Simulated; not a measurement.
MgTe (NiAs type, P6_3/mmc) at seven volumes, HSE06 (plane waves, PAW), shape and atoms relaxed at each. One row is withheld.

```json
[
 {"V (Å³/atom)": "23.751", "P (GPa)": "5.81"},
 {"V (Å³/atom)": "24.534", "P (GPa)": "?"},
 {"V (Å³/atom)": "25.317", "P (GPa)": "1.64"},
 {"V (Å³/atom)": "26.100", "P (GPa)": "0.00"},
 {"V (Å³/atom)": "26.883", "P (GPa)": "-1.41"},
 {"V (Å³/atom)": "27.666", "P (GPa)": "-2.61"},
 {"V (Å³/atom)": "28.448", "P (GPa)": "-3.64"}
]
```

Problem. Fit the shown pressures and predict the withheld one.

Solution. Third-order Birch–Murnaghan: P = (3/2)B₀(x^(7/2) − x^(5/2))[1 + (3/4)(B′ − 4)(x − 1)] with x = (V₀/V)^(2/3). Least squares on the six rows gives V₀ = 26.099 Å³/atom, B₀ = 50.58 GPa, B′ = 4.19. At V = 24.534, x = 1.0421 and P = 3.56 GPa. The run itself gave 3.56 GPa.

The cell is a constructed one: a structure type filled with these elements; the Crystallography Open Database copy checked does not list it. COD files the formula under space group No. 186. Whether it is the stable phase at ambient conditions was not checked. The HSE06 relaxation kept the symmetry of its start; its stability against distortions is not shown here. Spin–orbit coupling is left out wherever it is not named.

Potentials: the later of the program's two PAW sets.
